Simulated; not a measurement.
Notes on SeS

```
S Se
1.0
     0.00000    2.74450    2.74450
     2.74450    0.00000    2.74450
     2.74450    2.74450    0.00000
S Se
1 1
Direct
  0.00000 0.00000 0.00000
  0.50000 0.50000 0.50000
```

Level: r2SCAN, no spin polarisation; 500 eV; 11×11×11 Γ-centred mesh; gaussian occupations (width 0.0718 eV); the program, fixed geometry.

Q: Is the cell too large or too small?

A: The pressure is -4.0 GPa (compression positive), so with the atoms held at these fractions the cell would first shrink.

Q: Give the Bader charges.

A: Bader charges in e: Se +0.20, S -0.20. In the mean Se gives up most and S takes most.

Q: Metal or insulator?

A: It is a metal, with about 1 states/eV a cell as the mean within 0.25 eV of the Fermi level, mostly Se p (52 %) and S p (40 %).

Q: What is the formation energy?

A: 0.47 eV an atom against the elements' usual phases (free molecules for gases, crystals otherwise, with no correction for O₂ or N₂), so at this geometry it isn't bound against them. Relaxing would lower it.

Origin: a known structure type with other elements, at an estimated volume, so it need not be a known compound. Caveats: many states at the Fermi level without spin polarisation, so a magnetic state may lie lower.

The run behind this (2 atoms in its input) took 9.5 s of wall time on one thread (processor not recorded). The program was a development build.
